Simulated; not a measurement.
Here is the system:

TaAgO3:
Space group R-3c, hexagonal axes (No. 167); a = b = 5.477 Å, c = 13.804 Å, α = β = 90.00°, γ = 120.00°

```
atom  site  symmetry       x       y       z
----  ----  --------  ------  ------  ------
Ta      6b       -3.  0.0000  0.0000  0.0000
Ag      6a        32  0.0000  0.0000  0.2500
O      18e        .2  0.4321  0.4321  0.2500
```
(The calculation used a cell of 10 atoms; values per cell refer to that cell.)

This is the PBEsol-relaxed structure.

Q: All from plane-wave PAW PBEsol, unless another level is named. Predict the electronic dielectric constant ε∞ (DFPT).

A: 6.92 (xx = yy), 6.93 (zz).

Q: Give the Born charges (a third of the trace).

A: Ta +8.78, Ag +1.39, O -3.39 e.

The workflow started from a Materials Project entry (that database holds measured and hypothetical structures alike); the Crystallography Open Database copy checked does not list it. COD files the formula under space group No. 161, so this cell is another polymorph or a model. Its standing as an ambient phase is unchecked. The PBEsol relaxation kept the symmetry of its start; phonons on a q-mesh show no instability. The run is not spin-polarised. Scalar-relativistic: spin–orbit coupling is off unless named, which matters more the heavier the elements.

Potentials: the later of the program's two PAW sets.
